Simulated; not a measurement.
YAl3 (space group P6_3/mmc)

```yaml
crystal:
  lattice:
    - [6.20798, 0.00000, 0.00000]
    - [-3.10399, 5.37627, 0.00000]
    - [0.00000, 0.00000, 4.59292]
  atoms:
    - { symbol: Y, position: [0.33333, 0.66667, 0.75000] }
    - { symbol: Y, position: [0.66667, 0.33333, 0.25000] }
    - { symbol: Al, position: [0.14789, 0.29579, 0.25000] }
    - { symbol: Al, position: [0.85211, 0.70421, 0.75000] }
    - { symbol: Al, position: [0.85211, 0.14789, 0.75000] }
    - { symbol: Al, position: [0.14789, 0.85211, 0.25000] }
    - { symbol: Al, position: [0.70421, 0.85211, 0.25000] }
    - { symbol: Al, position: [0.29579, 0.14789, 0.75000] }
```

The slice is a (-1 1 0 0) plane (indices of the conventional cell) through the point (0.852, 0.148, 0.750) (fractional), spanned by u = [001] and v = [110] in vectors of this cell: u (4.59 Å) and v (6.21 Å, at 90° to u). It covers one period; positions are fractions (u, v).

The numbers are results of PBEsol (plane waves to 420 eV, PAW, scalar-relativistic), not measurements. k mesh 9×9×10. These are valence fields of a PAW run, semicore shells included where kept as valence: close to a nucleus they are smooth pseudo fields. This structure of YAl3 comes from the Materials Project and wasn't matched to a measured cell, so whether it has been observed is unchecked. YAl3 is run without spin polarisation. YAl3 was relaxed with its symmetry unable to fall.

### Question
Sketch the electron localisation function (ELF) on this plane as a map.

### Answer
```
|xxx2677766666677762xx|
|xx157877777777778751x|
|125788877777777888752|
|567888887766778888876|
|667778887655678887776|
|555677887655678877655|
|222456787655678765422|
|000124677777777642100|
|110002467888876420001|
|764200256788765200246|
|998620035677653002689|
|x99950013566531005999|
|xx997100244442001799x|
|xxx9720023443200279xx|
|xx997100244442001799x|
|x99950013566531005999|
|998620035677653002689|
|764200256788765200246|
|110002467888876420001|
|000124677777777642100|
|222456787655678765422|
|555677887655678877655|
|667778887655678887776|
|567888887766778888876|
|125788877777777888752|
|xx157877777777778751x|
|xxx2677766666677762xx|
|xxx1677766666677761xx|
```
Scale: ten equal steps from 0.09 (start of '0') to 0.85 (end of '9'), in the order '0123456789'. Values: electron localisation function (ELF). The map has 21 points along u (one character each, u = 0 at the left) and 28 along v (v = 0 in the bottom row). Points within 0.5 Å of a nucleus are blanked (x), as the pseudised field means little there.
